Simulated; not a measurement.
Input file for the program:

Input:
```yaml
crystal:
  lattice:
    - [4.0212263845, 0.0, 0.0]
    - [0.0, 4.0212263845, 0.0]
    - [0.0, 0.0, 7.1051074777]
  atoms:
    - { symbol: In, position: [0.5, 0.5, 0.0] }
    - { symbol: As, position: [0.0, 0.0, 0.5] }
    - { symbol: Pt, position: [0.0, 0.5, 0.2855521599] }
    - { symbol: Pt, position: [0.0, 0.5, 0.7144478401] }
    - { symbol: Pt, position: [0.5, 0.0, 0.2855521599] }
    - { symbol: Pt, position: [0.5, 0.0, 0.7144478401] }
    - { symbol: Pt, position: [0.0, 0.0, 0.0] }
kpoints:
  mp_grid: { grid: [10, 10, 6] }
hamiltonian:
  xc: r2scan
  pseudopotentials: { kind: paw }
scf:
  occupations: { method: gaussian, width: 0.05 }
relax:
  f_tol: 0.01
  max_steps: 60
  cell: { stress_tol: 0.015 }
output: { eigenvalues: true }
```

Output (shortened):

```
Pseudopotential: In, paw, valence charge 13
Pseudopotential: As, paw, valence charge 15
Pseudopotential: Pt, paw, valence charge 18
Functional definition: r2SCAN
Crystal: 7 atoms, lattice volume = 114.891 Å³
Basis set: ecut = 500 eV, 2937 PW (Γ), exchange–correlation on 120×120×216 points (64 copies of the dense FFT grid, shifted against one another)
Bands: 71, of which v1, the nominal top of the filled ones, is band 59 counted from 1 (58 counted from 0)
Symmetry: 16 space group operations
Space group: P4/mmm (ITA 123), of the structure as read, at distance tolerance 4.9e-5 Å
k-points: 84 of 600
SCF iter   1: F=—  HF=-73163.138351 eV  |F-HF|=—  |Δ(HF+E_count)|=         —  Δρ=1.29e-2  dr2=1.99e-1  dr2_τ=7.36e-2  ethr=1.77e-3  ⟨swp⟩=6.0  Hψ=21645  notcnv=0  defer=27
preconditioner: auto → LDOS
SCF iter   2: F=—  HF=-73163.248596 eV  |F-HF|=—  |Δ(HF+E_count)|=   1.10e-1  Δρ=1.58e-2  dr2=3.74e-1  dr2_τ=4.72e-2  ethr=1.69e-4  ⟨swp⟩=2.9  Hψ=12252  notcnv=0  defer=453
SCF iter   3: F=—  HF=-73163.157262 eV  |F-HF|=—  |Δ(HF+E_count)|=   9.13e-2  Δρ=1.72e-3  dr2=5.18e-3  dr2_τ=5.53e-4  ethr=1.69e-4  ⟨swp⟩=2.0  Hψ=10461  notcnv=0  defer=453
SCF iter   4: F=—  HF=-73163.156317 eV  |F-HF|=—  |Δ(HF+E_count)|=   9.45e-4  Δρ=5.32e-4  dr2=5.86e-4  dr2_τ=1.51e-5  ethr=4.39e-6  ⟨swp⟩=2.0  Hψ=9510  notcnv=0  defer=453
SCF iter   5: F=—  HF=-73163.156201 eV  |F-HF|=—  |Δ(HF+E_count)|=   1.16e-4  Δρ=1.70e-4  dr2=8.54e-5  dr2_τ=2.74e-6  ethr=4.97e-7  ⟨swp⟩=2.0  Hψ=8780  notcnv=0  defer=453
SCF iter   6: F=—  HF=-73163.156200 eV  |F-HF|=—  |Δ(HF+E_count)|=   1.16e-6  Δρ=6.47e-5  dr2=1.02e-5  dr2_τ=6.57e-7  ethr=7.24e-8  ⟨swp⟩=2.0  Hψ=8454  notcnv=0  defer=453
SCF iter   7: F=—  HF=-73163.156201 eV  |F-HF|=—  |Δ(HF+E_count)|=   1.03e-6  Δρ=2.70e-5  dr2=1.39e-6  dr2_τ=2.63e-8  ethr=8.63e-9  ⟨swp⟩=2.0  Hψ=7713  notcnv=0  defer=453
SCF iter   8: F=-73163.156201 eV  HF=-73163.156201 eV  |F-HF|=1.73e-8  |Δ(HF+E_count)|=   3.41e-7  Δρ=6.45e-6  dr2=8.54e-8  dr2_τ=1.32e-9  ethr=8.47e-11  ⟨swp⟩=8.2  Hψ=28250  notcnv=0
SCF 1 converged in 8 iterations: F = -73163.156201 eV  dr2 = 8.54e-8
relax step   1: F+E_penalty+E_count = -73163.15620135 eV  Δ(F+E_penalty+E_count) = +0.000e0 eV  max|allowed force component| = 9.435e-4 eV/Å  Δτ_max = 0.0000 Å  P = -0.024 GPa  Ω = 114.891 Å³  (8 SCF iters, dr2 threshold 1.00e-7 eV, accepted)
Crystal: 7 atoms, lattice volume = 114.857 Å³
iter 1 solved again at ethr=1.64e-8 eV; its pass at ethr=3.10e-3 eV (dr2=1.93e-5 eV) is discarded
SCF iter   1: F=—  HF=-73163.155791 eV  |F-HF|=—  |Δ(HF+E_count)|=         —  Δρ=1.67e-4  dr2=1.55e-5  dr2_τ=5.98e-4  ethr=1.64e-8  ⟨swp⟩=3.2  Hψ=26081  notcnv=0
preconditioner: auto → LDOS
SCF iter   2: F=—  HF=-73163.156259 eV  |F-HF|=—  |Δ(HF+E_count)|=   4.68e-4  Δρ=1.01e-4  dr2=2.49e-5  dr2_τ=6.85e-7  ethr=1.32e-8  ⟨swp⟩=2.3  Hψ=10975  notcnv=0
SCF iter   3: F=—  HF=-73163.156255 eV  |F-HF|=—  |Δ(HF+E_count)|=   4.27e-6  Δρ=4.34e-5  dr2=2.61e-6  dr2_τ=1.09e-7  ethr=1.32e-8  ⟨swp⟩=2.0  Hψ=8180  notcnv=0
SCF iter   4: F=—  HF=-73163.156255 eV  |F-HF|=—  |Δ(HF+E_count)|=   7.97e-8  Δρ=2.24e-5  dr2=7.42e-7  dr2_τ=3.51e-8  ethr=2.22e-9  ⟨swp⟩=2.0  Hψ=8376  notcnv=0
SCF iter   5: F=—  HF=-73163.156255 eV  |F-HF|=—  |Δ(HF+E_count)|=   5.71e-8  Δρ=9.77e-6  dr2=1.30e-7  dr2_τ=1.54e-8  ethr=6.29e-10  ⟨swp⟩=2.0  Hψ=8219  notcnv=0
SCF iter   6: F=-73163.156255 eV  HF=-73163.156255 eV  |F-HF|=1.03e-9  |Δ(HF+E_count)|=   2.77e-8  Δρ=1.96e-6  dr2=3.18e-9  dr2_τ=8.66e-10  ethr=4.21e-11  ⟨swp⟩=4.3  Hψ=19304  notcnv=0
SCF 2 converged in 6 iterations: F = -73163.156255 eV  dr2 = 3.18e-9
relax step   2: F+E_penalty+E_count = -73163.15625463 eV  Δ(F+E_penalty+E_count) = -5.328e-5 eV  max|allowed force component| = 9.354e-4 eV/Å  Δτ_max = 0.0001 Å  P = +0.035 GPa  Ω = 114.857 Å³  energy of the carried Pulay correction = +1.518e-5 eV  (6 SCF …
Crystal: 7 atoms, lattice volume = 114.882 Å³
iter 1 solved again at ethr=3.08e-9 eV; its pass at ethr=3.10e-3 eV (dr2=3.63e-6 eV) is discarded
SCF iter   1: F=—  HF=-73163.156194 eV  |F-HF|=—  |Δ(HF+E_count)|=         —  Δρ=6.20e-5  dr2=3.07e-6  dr2_τ=9.44e-5  ethr=3.08e-9  ⟨swp⟩=3.0  Hψ=24707  notcnv=0
preconditioner: auto → LDOS
SCF iter   2: F=—  HF=-73163.156264 eV  |F-HF|=—  |Δ(HF+E_count)|=   7.01e-5  Δρ=5.47e-5  dr2=8.45e-6  dr2_τ=3.15e-7  ethr=2.60e-9  ⟨swp⟩=2.2  Hψ=10958  notcnv=0  recentre
SCF iter   3: F=—  HF=-73163.156262 eV  |F-HF|=—  |Δ(HF+E_count)|=   1.70e-6  Δρ=1.85e-5  dr2=2.73e-7  dr2_τ=1.95e-8  ethr=2.60e-9  ⟨swp⟩=2.0  Hψ=8275  notcnv=0
SCF iter   4: F=—  HF=-73163.156262 eV  |F-HF|=—  |Δ(HF+E_count)|=   1.31e-8  Δρ=8.29e-6  dr2=1.02e-7  dr2_τ=4.85e-9  ethr=2.32e-10  ⟨swp⟩=2.0  Hψ=8397  notcnv=0
SCF iter   5: F=—  HF=-73163.156262 eV  |F-HF|=—  |Δ(HF+E_count)|=   1.06e-8  Δρ=3.92e-6  dr2=3.79e-8  dr2_τ=3.67e-9  ethr=8.65e-11  ⟨swp⟩=2.0  Hψ=8307  notcnv=0
SCF iter   6: F=-73163.156262 eV  HF=-73163.156262 eV  |F-HF|=4.66e-10  |Δ(HF+E_count)|=   7.93e-9  Δρ=7.27e-7  dr2=8.60e-10  dr2_τ=7.48e-11  ethr=2.02e-11  ⟨swp⟩=4.0  Hψ=18529  notcnv=0
SCF 3 converged in 6 iterations: F = -73163.156262 eV  dr2 = 8.60e-10
relax step   3: F+E_penalty+E_count = -73163.15626202 eV  Δ(F+E_penalty+E_count) = -7.387e-6 eV  max|allowed force component| = 3.633e-4 eV/Å  Δτ_max = 0.0002 Å  P = -0.010 GPa  Ω = 114.882 Å³  energy of the carried Pulay correction = +4.722e-6 eV  (6 SCF …
Crystal: 7 atoms, lattice volume = 114.882 Å³
iter 1 solved again at ethr=5.81e-8 eV; its pass at ethr=3.10e-3 eV (dr2=6.85e-5 eV) is discarded
SCF iter   1: F=—  HF=-73163.156255 eV  |F-HF|=—  |Δ(HF+E_count)|=         —  Δρ=2.18e-6  dr2=1.57e-9  dr2_τ=6.98e-9  ethr=5.81e-8  ⟨swp⟩=4.0  Hψ=38061  notcnv=0
preconditioner: auto → LDOS
SCF iter   2: F=—  HF=-73163.156257 eV  |F-HF|=—  |Δ(HF+E_count)|=   2.24e-6  Δρ=1.05e-6  dr2=3.40e-9  dr2_τ=1.66e-10  ethr=1.33e-12  ⟨swp⟩=3.8  Hψ=15964  notcnv=0
SCF iter   3: F=—  HF=-73163.156257 eV  |F-HF|=—  |Δ(HF+E_count)|=  6.11e-10  Δρ=4.33e-7  dr2=5.62e-10  dr2_τ=3.49e-11  ethr=1.33e-12  ⟨swp⟩=2.0  Hψ=9082  notcnv=0
SCF iter   4: F=—  HF=-73163.156257 eV  |F-HF|=—  |Δ(HF+E_count)|=  1.31e-10  Δρ=1.17e-7  dr2=1.14e-11  dr2_τ=2.27e-12  ethr=1.00e-12  ⟨swp⟩=2.0  Hψ=7178  notcnv=0
SCF iter   5: F=-73163.156257 eV  HF=-73163.156257 eV  |F-HF|=1.46e-11  |Δ(HF+E_count)|=  1.46e-11  Δρ=5.53e-8  dr2=4.26e-12  dr2_τ=5.82e-13  ethr=1.00e-12  ⟨swp⟩=5.9  Hψ=24855  notcnv=0
SCF 4 converged in 5 iterations: F = -73163.156257 eV  dr2 = 4.26e-12
relax step   4: F+E_penalty+E_count = -73163.15625745 eV  Δ(F+E_penalty+E_count) = +4.564e-6 eV  max|allowed force component| = 3.571e-4 eV/Å  Δτ_max = 0.0000 Å  P = -0.010 GPa  Ω = 114.882 Å³  stress off target by 9.95e-3 GPa  SCF on the basis re-selected at …
basis re-selected at this cell: Δ(F+E_penalty+E_count) = +4.564e-6 eV, ΔP =  0.000 GPa vs the last step
the relaxation is at rest under the 16 symmetry operations that the run kept from its start: a minimum is not shown …
SCF converged after 5 iterations
Stability not checked: this state was not tested for a lower state beside it, because too few of the mixer's solves of this state at the end of the SCF gave a …
Free energy (F): -73163.156257 eV
Harris-Foulkes:  -73163.156257 eV  (|F-HF|=1.46e-11)
Internal energy: -73163.154722 eV  (E = F + TS)
E sigma→0 (E₀):  -73163.155490 eV
Entropy (-TS):   -0.001536 eV (-0.219 meV/atom)
Fermi energy:    19.777262 eV
--- Per-component energies (eV) ---
  E_band       = -1077.830875
  E_kinetic    = 3546.808679
  E_local      = -10683.752440  (includes V_loc(G=0)·N_el)
  E_nonlocal   = 714.083390
  E_hartree    = 4350.609891
  E_xc         = -1527.773541
  E_vxc        = -1883.038427  (∫ρ·V_xc dr)
  E_paw        = -53439.819472  (= ΣΔE_a)
  E_vpaw       = -1593.671476  (= ΣTr[D̂ρ^β])
  E_aug_tail   = 0.000773  (compensation charges beyond the density's cutoff)
  E_vtau       = 120.519055  (kinetic-family band-sum trace: ∫τ·v_τ [+ j·A + Jᵃ·Aᵃ] dr)
  E_ewald      = -16121.662669
  E_core_change = -1.649334  (= ΣΔE_core)
  E_smearing   = -0.001536  (= −TS)
  E_closure    = 0.000000  (closes the sum)
  Σ components = -73163.156257   (vs F -73163.156257, Δ=0.00e0)
  [band-id]    e_kinetic+e_local+e_nonlocal+2·e_hartree+e_vxc+e_vpaw+e_augmentation_tail+e_vtau = -1077.830663   (vs E_band -1077.830875, Δ=2.12e-4)
--- Forces (eV/Å), atoms counted from 1 ---
  atom   1  In     0.00000000     0.00000000     0.00000000
  atom   2  As     0.00000000     0.00000000     0.00000000
  atom   3  Pt     0.00000000     0.00000000    -0.00035706
  atom   4  Pt     0.00000000     0.00000000     0.00035706
  atom   5  Pt     0.00000000     0.00000000    -0.00035706
  atom   6  Pt     0.00000000     0.00000000     0.00035706
  atom   7  Pt     0.00000000     0.00000000     0.00000000
  max |Σ_I F_I| component: 6.94e-18 eV/Å
--- Stress (GPa, compression-positive) ---
       -0.009951       0.000000       0.000000
        0.000000      -0.009951       0.000000
        0.000000       0.000000      -0.008926
  P = ⅓ Tr σ = -0.0096 GPa (-0.096 kbar)
--- Band table (eV; the first three rows and the last of 84) ---
  k-point 0: bands = ["-80.8229", "-80.8210", "-80.8049", "-80.8033", "-80.5410", "-34.6438", "-34.6438", "-34.6303", "-34.6303", "-34.5219", "-34.4967", "-34.4797", "-34.4305", "-34.3143", "-34.3143", "-34.3103", "-34.3103", "-34.1890", "-34.1890", …
  k-point 1: bands = ["-80.8229", "-80.8211", "-80.8049", "-80.8033", "-80.5410", "-34.6430", "-34.6430", "-34.6311", "-34.6311", "-34.5302", "-34.4874", "-34.4794", "-34.4307", "-34.3142", "-34.3142", "-34.3104", "-34.3104", "-34.1890", "-34.1890", …
  k-point 2: bands = ["-80.8228", "-80.8212", "-80.8049", "-80.8033", "-80.5410", "-34.6409", "-34.6409", "-34.6333", "-34.6333", "-34.5403", "-34.4789", "-34.4752", "-34.4313", "-34.3141", "-34.3141", "-34.3105", "-34.3105", "-34.1889", "-34.1889", …
  k-point 83: bands = ["-80.8137", "-80.8137", "-80.8121", "-80.8121", "-80.5412", "-34.7444", "-34.7165", "-34.4988", "-34.4988", "-34.4916", "-34.4869", "-34.4721", "-34.4721", "-34.4585", "-34.4543", "-34.2343", "-34.2311", "-34.1874", "-34.1790", …
--- Relaxed structure (3 steps of the walk, 3 accepted, 1 SCFs on fresh bases) ---
  F+E_penalty+E_count = -73163.15625745 eV   max|allowed force component| = 3.571e-4 eV/Å   (the final SCF, on the basis selected at the relaxed cell)
  cell:  # Å, volume = 114.8816 Å³
    - [4.022883806186937, 0.0, 0.0]
    - [0.0, 4.022883806186937, 0.0]
    - [0.0, 0.0, 7.0986453256097475]
  atoms:
    - { symbol: In, position: [0.5, 0.5, 0.0] }
    - { symbol: As, position: [0.0, 0.0, 0.49999999999999994] }
    - { symbol: Pt, position: [0.0, 0.5, 0.2855561822178462] }
    - { symbol: Pt, position: [0.0, 0.5, 0.7144438177821537] }
    - { symbol: Pt, position: [0.5, 0.0, 0.2855561822178462] }
    - { symbol: Pt, position: [0.5, 0.0, 0.7144438177821537] }
    - { symbol: Pt, position: [0.0, 0.0, 0.0] }
```

Cost: roughly 4 core-minutes on shared cores.

The first step of the workflow began from a Materials Project structure, measured or hypothetical; the Crystallography Open Database copy checked does not list it. Its standing as an ambient phase is unchecked. The r²SCAN relaxation kept the symmetry of its start; its stability against distortions is not shown here. The run is not spin-polarised. Spin–orbit coupling is left out wherever it is not named.

Potentials: the later of the program's two PAW sets.

The program is a plane-wave DFT code.
